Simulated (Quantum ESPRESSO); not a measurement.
**Electric field gradients in CdHClO**

```xyz
8
Lattice="3.7349 0.0000 0.0000 -1.8675 3.2346 0.0000 0.0000 0.0000 10.4195" Properties=species:S:1:pos:R:3 pbc="T T T"
Cd     1.8675     1.0782     5.1284
Cd     0.0000     2.1564    10.3382
H      0.0000     0.0000     3.3178
H      0.0000     0.0000     8.5276
Cl     1.8675     1.0782     1.6227
Cl     0.0000     2.1564     6.8325
O      0.0000     0.0000     4.3058
O      0.0000     0.0000     9.5155
```
The cell comes from the Materials Project (a computed structure). It is CdHClO in P6₃mc; whether this form has been observed was not checked. Stability against distortions was not tested. Forces on the atoms reach 0.45 eV/Å at this level.

Convention: |Vzz| is the largest principal value, η_Q = (Vxx − Vyy)/Vzz, |C_Q| = |eQVzz/h|. Cores are frozen. Against all-electron runs on small test molecules, this scheme's |Vzz| missed by −3 to +1 % on H, −3 to −9 % on Cl, −2 to +6 % on O. Cd had no test against all-electron runs.

Quadrupole moments taken as inputs (sizes, barn, from the tables of PySCF and pymatgen): ²H 0.00286, ³⁵Cl 0.0817, ¹⁷O 0.0256.

Q: What do the calculations give at each independent site (field gradients by a PBE PAW density (pw.x of a modified build of Quantum ESPRESSO, JTH datasets) with the all-electron reconstruction of Petrilli and co-workers, 30 Ha, k-mesh 7×7×3 through Γ)?

A: 
| site | site symmetry | Vzz (a.u.) | η_Q | ∣C_Q∣ (MHz) |
|---|---|---|---|---|
| Cd (atoms 1, 2) | 3m | 0.625 | 0.00 | – |
| H (atoms 3, 4) | 3m | 0.382 | 0.00 | 0.26 (²H) |
| Cl (atoms 5, 6) | 3m | 0.212 | 0.00 | 4.08 (³⁵Cl) |
| O (atoms 7, 8) | 3m | 0.943 | 0.00 | 5.67 (¹⁷O) |
